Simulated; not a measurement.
## Pressure against volume in ScH3

It was reached by relaxing an invented guess, and it needn't be the stable form of this composition.

Level of theory: DFT PBE, scalar-relativistic, plane waves, PAW. Cutoff 420 eV, Γ-centred 12×12×6 mesh (8-atom cell), Gaussian smearing of 0.10 eV, no spin polarisation.

```cif
data_structure
_symmetry_space_group_name_H-M 'P6_3/mmc'
_symmetry_Int_Tables_number 194
_cell_length_a 3.3606
_cell_length_b 3.3606
_cell_length_c 6.0975
_cell_angle_alpha 90.000
_cell_angle_beta 90.000
_cell_angle_gamma 120.000
_cell_volume 59.64
loop_
_atom_site_label
_atom_site_type_symbol
_atom_site_symmetry_multiplicity
_atom_site_Wyckoff_symbol
_atom_site_fract_x
_atom_site_fract_y
_atom_site_fract_z
_atom_site_occupancy
Sc1 Sc 2 c 0.33333 0.66667 0.25000 1
H1 H 2 b 0.00000 0.00000 0.25000 1
H2 H 4 f 0.33333 0.66667 0.59252 1
```

The cell was set to several volumes, with shape and atoms relaxed at each where symmetry leaves them free. Pressure is positive in compression, and energies count from the lowest row. No row has a gap on its mesh.

```
row  V (Å³/atom)  P (GPa)  ΔE (meV/atom)
  1        6.560    15.66           39.6
  2        6.784    10.86           21.2
  3        7.007        ?              ?
  4        7.231     3.12            2.1
  5        7.454     0.01            0.0
  6        7.678    -2.70            1.9
  7        7.902    -5.06            7.4
  8        8.200    -7.72           19.4
```

Question: Find B = −V·ΔP/ΔV from rows 4 and 6 and from rows 1 and 2, and from the two its slope B′ and its value B0 at zero pressure.

Answer: Rows 4 and 6 give −(7.231 + 7.678)/2 × (-2.70 − (3.12))/(7.678 − 7.231) = 97.1 GPa at a mean pressure of 0.21 GPa. Rows 1 and 2 give −(6.560 + 6.784)/2 × (10.86 − (15.66))/(6.784 − 6.560) = 143.0 GPa at a mean pressure of 13.26 GPa. So B′ = (143.0 − 97.1)/(13.26 − (0.21)) = 3.52 and B0 = 97.1 − 3.52 × (0.21) = 96.4 GPa. A third-order Birch–Murnaghan fit to all the energies gives B0 = 96.8 GPa and B′ = 3.7.

Question: Estimate the pressure and energy of row 3.

Answer: From row 5, V0 = 7.454 × (1 + (0.01)/96.4) = 7.455 Å³/atom. Murnaghan's form P = (B0/B′)·[(V0/V)^B′ − 1] gives (96.4/3.52) × [(7.455/7.007)^3.52 − 1] = 6.68 GPa; the computed pressure is 6.72 GPa, so the estimate is off by -0.04 GPa. The work of compression from row 4, with the mean of the two pressures, gives ΔE = 2.1 + (6.68 + 3.12)/2 × (7.231 − 7.007)/160.2 × 1000 = 9.0 meV/atom (1 eV/Å³ = 160.2 GPa); the computed value is 9.0 meV/atom.

All volumes keep the k mesh of the relaxed cell. A later test with randomly moved atoms came back to the same energy, though modes that don't fit the test's cell weren't probed.

Wall times with 8 atoms in the input, where recorded: PBE cell relaxation (2 runs), 2.3 to 13 s each; PBE fixed-volume relaxation (7 runs), 9.9 to 12 s each. They ran on one thread of AMD EPYC 9R45 (Zen 5). Launch command: `dft run input.yaml --threads 1 --pin off --max-ram 2560MiB --backend cpu --events-out ev --progress --plain --runs-dir out`. The times give a sense of scale, and aren't a controlled comparison. The hosts were shared, so the times are rough. The program was a development build.
